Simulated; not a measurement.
**HfSiO₄: computed property card**

HfSiO$_{4}$:
```yaml
crystal:
  lattice:
    - [-3.32265, 3.32265, 3.00712]
    - [3.32265, -3.32265, 3.00712]
    - [3.32265, 3.32265, -3.00712]
  atoms:
    - { symbol: Hf, position: [0.00000, 0.00000, 0.00000] }
    - { symbol: Hf, position: [0.75000, 0.25000, 0.50000] }
    - { symbol: Si, position: [0.25000, 0.75000, 0.50000] }
    - { symbol: Si, position: [0.50000, 0.50000, 0.00000] }
    - { symbol: O, position: [0.13473, 0.31893, 0.81581] }
    - { symbol: O, position: [0.06893, 0.75312, 0.68419] }
    - { symbol: O, position: [0.50312, 0.31893, 0.18419] }
    - { symbol: O, position: [0.06893, 0.38473, 0.31581] }
    - { symbol: O, position: [0.61527, 0.93107, 0.68419] }
    - { symbol: O, position: [0.68107, 0.86527, 0.18419] }
    - { symbol: O, position: [0.24688, 0.93107, 0.31581] }
    - { symbol: O, position: [0.68107, 0.49688, 0.81581] }
```

Space group I4_1/amd (No. 141); conventional cell a = b = 6.645 Å, c = 6.014 Å, α = β = γ = 90.00°.

Method: PBE (plane waves, PAW). Geometry: relaxed at this level of theory. Other levels are named where they apply.

**Cell and energy**

- Volume per atom = 11.07 Å³
- Density = 6.77 g/cm³
- Formation energy from the elements (no fitted shifts) = -3.12 eV/atom

**Electronic structure**

- Band gap = 5.31 eV (indirect)
- Valence-band maximum = on the Γ–Z line, 14 % of the way from Γ
- Conduction-band minimum = off the standard path, at k = (0.229, 0.229, 0.208) in fractions of the reciprocal vectors
- Smallest direct gap on the standard path = 5.64 eV
- Electron effective mass = 1.3, 6.8, 21 mₑ (principal values)
- Electron effective mass with spin–orbit coupling = 1.5, 7.6, 28 mₑ (principal values)
- Hole effective mass = 1.7, 1.7, 9.5 mₑ (principal values)
- Hole effective mass with spin–orbit coupling = 1.7, 1.7, 9.5 mₑ (principal values)
- Gap with spin–orbit coupling = 5.30 eV

**Mechanics**

- Bulk modulus (Birch–Murnaghan fit) = 207 GPa
- Pressure derivative B′ = 5.2

Symmetry was held in the PBE relaxation. The run is not spin-polarised. The references are the lowest solids computed at this level, not always the standard phases (solids in place of the gases). Spin–orbit coupling is left out wherever it is not named.

Potentials: the later of the program's two PAW sets.
